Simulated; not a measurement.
## Li started in the widest void in α-quartz SiO2, 73 atoms, charge 0

Method: DFT, PBEsol, PAW, plane waves.

Command:

```sh
dft run in.yaml --threads 2 --pin off --max-ram 19000MiB --runs-dir r --events-out ev --progress --plain --backend cuda --devices 0, --max-vram 18GiB
```

The input less its lattice and atoms (starting moments on atoms near the defect: 1 μB in all):

```yaml
crystal:
  symmetry: { detect: false }
kpoints:
  mp_grid: { grid: [1, 1, 1], shift: [0.25, 0.25, 0.25] }
hamiltonian:
  xc: pbesol
magnetization:
  spin_polarized: true
scf:
  occupations: { method: fermi_dirac, width: 0.01 }
relax:
  f_tol: 0.03
  max_steps: 80
  escape_saddle: false
  adjacent_minimum: "off"
output:
  forces: true
  eigenvalues: true
  populations: true
```

Start:

```
Si O Li
1.0
     9.90164    0.00000    0.00000
    -4.95082    8.57507    0.00000
     0.00000    0.00000   10.88588
Si O Li
24 48 1
Direct
  0.23370 0.99738 0.16746
  0.23876 0.00219 0.66934
  0.23290 0.49733 0.16841
  0.23817 0.50279 0.66790
  0.73910 0.00344 0.16723
  0.73680 0.00196 0.66395
  0.73530 0.50074 0.16726
  0.73165 0.49945 0.66775
  0.00016 0.23412 0.33269
  0.00222 0.23296 0.83422
  0.00013 0.73702 0.33462
  0.99747 0.73544 0.83197
  0.49885 0.23446 0.33231
  0.49919 0.23541 0.83435
  0.49914 0.73503 0.33290
  0.50014 0.73896 0.83253
  0.26555 0.26441 0.00012
  0.26182 0.26451 0.49958
  0.26227 0.76287 0.99869
  0.26585 0.76702 0.49880
  0.76646 0.26458 0.00240
  0.76171 0.25965 0.49962
  0.76284 0.76335 0.99777
  0.76250 0.76324 0.50051
  0.20614 0.13285 0.10656
  0.20916 0.13360 0.60392
  0.20595 0.63168 0.10839
  0.21170 0.63679 0.60635
  0.70858 0.13747 0.10924
  0.70741 0.13059 0.60902
  0.70583 0.63336 0.10592
  0.71036 0.63405 0.60440
  0.36816 0.07126 0.27361
  0.36950 0.07437 0.77444
  0.36411 0.57266 0.27424
  0.36541 0.57040 0.77312
  0.87194 0.07811 0.27432
  0.86540 0.07265 0.77512
  0.86634 0.57373 0.27257
  0.86586 0.57170 0.77575
  0.42815 0.29350 0.43918
  0.42959 0.29558 0.94254
  0.42559 0.79557 0.44041
  0.42653 0.79250 0.94101
  0.92664 0.28885 0.44272
  0.93025 0.29574 0.93635
  0.92651 0.79479 0.43959
  0.92814 0.79342 0.94109
  0.13006 0.20471 0.39500
  0.13488 0.20937 0.89064
  0.13019 0.70884 0.39496
  0.13376 0.70542 0.89173
  0.63281 0.20824 0.39387
  0.63260 0.20611 0.89555
  0.63570 0.70544 0.39387
  0.63857 0.70871 0.89375
  0.07010 0.36784 0.22278
  0.06965 0.36465 0.72682
  0.06963 0.86389 0.22628
  0.07192 0.86542 0.72604
  0.57117 0.36589 0.22677
  0.57278 0.36659 0.72690
  0.57619 0.86789 0.22630
  0.57411 0.86921 0.72378
  0.29462 0.42531 0.06015
  0.29626 0.43129 0.56147
  0.29488 0.92821 0.06009
  0.29587 0.92769 0.55750
  0.79493 0.43044 0.06150
  0.79462 0.42619 0.55693
  0.79137 0.92367 0.05695
  0.79291 0.92586 0.56186
  0.50062 0.68018 0.58576
```

Steps:

```tsv
step	energy less the first (eV)	largest force component (eV/Å)
start	0.000	3.644
1	-0.874	2.416
2	-1.685	0.442
3	-1.811	0.301
4	-1.842	0.180
5	-1.868	0.080
6	-1.890	0.089
7	-1.914	0.225
8	-1.945	0.240
9	-1.986	0.177
10	-2.031	0.160
11	-2.094	0.158
12	-2.151	0.130
13	-2.183	0.083
14	-2.186	0.015
15	-2.186	0.015
```

End:

```xyz
73
Lattice="9.9016 0.0000 0.0000 -4.9508 8.5751 0.0000 0.0000 0.0000 10.8859" Properties=species:S:1:pos:R:3 pbc="T T T"
Si    2.3328    0.0274    1.8073
Si   -2.6345    8.5626    7.2983
Si   -0.1331    4.3219    1.8440
Si   -0.1645    4.2854    7.2690
Si    7.2499    0.0297    1.7723
Si    7.2743    0.0280    7.3051
Si    4.7649    4.3165    1.8318
Si    4.8477    4.3067    7.2855
Si    8.6988    2.0234    3.6055
Si    8.7180    2.0437    9.1077
Si   -3.6416    6.3339    3.5997
Si   -3.6357    6.3177    9.1411
Si    3.7565    2.0332    3.6485
Si    3.7696    2.0638    9.0650
Si    1.2772    6.3606    3.6333
Si    1.3181    6.3021    9.0762
Si    1.3117    2.3173    0.0124
Si    1.2318    2.1782    5.4547
Si   -1.1404    6.5938    0.0338
Si   -1.1882    6.5734    5.4450
Si    6.2352    2.3195   10.8826
Si    6.2561    2.2798    5.4711
Si    3.7644    6.5677    0.0118
Si    3.8286    6.6641    5.4561
O     1.3941    1.1824    1.1717
O     1.3208    1.0889    6.6314
O    -1.0654    5.4941    1.2282
O    -1.0944    5.4138    6.5827
O     6.2873    1.1732    1.1508
O     6.3240    1.1588    6.6430
O     3.8049    5.4667    1.2092
O     3.8651    5.4057    6.5337
O     3.2173    0.6408    3.0330
O     3.2474    0.6640    8.4374
O     0.8089    4.9244    3.0377
O     0.7942    4.9086    8.4190
O     8.1929    0.6396    2.9427
O     8.1816    0.6391    8.5014
O     5.7020    4.9326    3.0096
O     5.7311    4.9345    8.4776
O     2.7026    2.5751    4.8130
O     2.7668    2.5789   10.2314
O     0.2696    6.8712    4.7939
O     0.3166    6.8158   10.2441
O     7.7023    2.5167    4.7841
O     7.7100    2.5877   10.2592
O     5.2510    6.9075    4.7509
O     5.2508    6.8151   10.3002
O     0.2508    1.7183    4.2700
O     0.2856    1.8120    9.7455
O    -2.1923    6.0750    4.2721
O    -2.1687    6.0661    9.7754
O     5.1958    1.7903    4.3394
O     5.2454    1.8317    9.6897
O     2.7152    6.0533    4.3918
O     2.7900    6.0411    9.7060
O    -1.0892    3.1727    2.4700
O    -1.0992    3.1228    7.8871
O    -3.5601    7.4264    2.4046
O    -3.5747    7.4257    7.9577
O     3.8189    3.1706    2.4948
O     3.8336    3.1804    7.8701
O     1.3829    7.4467    2.4478
O     1.3926    7.4140    7.8911
O     0.8072    3.7107    0.6717
O     0.8307    3.6443    6.1035
O    -1.6357    8.0088    0.6568
O    -1.7000    7.9511    6.1239
O     5.7008    3.6998    0.6588
O     5.7969    3.6939    6.1248
O     3.2260    7.9783    0.6014
O     3.3212    8.0228    6.1474
Li    2.5196    4.4065    5.4781
```

The run converged.

Time: 44 s of wall time on one NVIDIA H100 with 2 processor threads, on a host shared with other runs; peak host memory 1.4 GiB.

Question: How much energy did the relaxation gain, and which atom moved most?

Answer: 2.19 eV in 15 steps, from a start with small random displacements (neighbours that lie too close to an added atom are first pushed off); atom 73 (Li) moved 1.93 Å, the median atom 0.06 Å (drift of the whole cell removed).

The moment started at 1 μB and ended at 0.9 μB; no other spin state is shown. The one k point has no symmetry partners, which can distort the end along one axis.
